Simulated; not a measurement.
Phonons of a relaxed structure of Ru by density-functional perturbation theory (low response-accuracy setting, no LO–TO term) at Γ and zone-boundary points with q components 0 or ½ of the primitive reciprocal vectors. Level of theory: PBE (plane waves to 420 eV, PAW, scalar-relativistic). Γ-centred k-mesh 20×20×12, Fermi–Dirac smearing 0.05 eV. The values are rounded to 5 cm⁻¹; in metals and narrow-gap cells they move by 10 % and more with mesh and smearing.

```
CELL_PARAMETERS angstrom
      2.72202     0.00000     0.00000
     -1.36101     2.35733     0.00000
      0.00000     0.00000     4.29078
ATOMIC_POSITIONS crystal
  Ru 0.33333 0.66667 0.75000
  Ru 0.66667 0.33333 0.25000
```

Space group P6₃/mmc (No. 194), hcp (Mg type).

```tsv
q	wavenumbers (cm⁻¹; i marks imaginary)
Γ	0 (×3), 195 (×2), 250
M (½, 0, 0)	135, 170, 175, 205 (×2), 210
A (0, 0, ½)	135 (×4), 210 (×2)
L (½, 0, ½)	155 (×2), 175 (×2), 245 (×2)
```

No instability shows at these points (nothing beyond 15i cm⁻¹, the threshold used here). Other wavevectors were not sampled, so this does not prove stability.

No spin polarisation in the result.
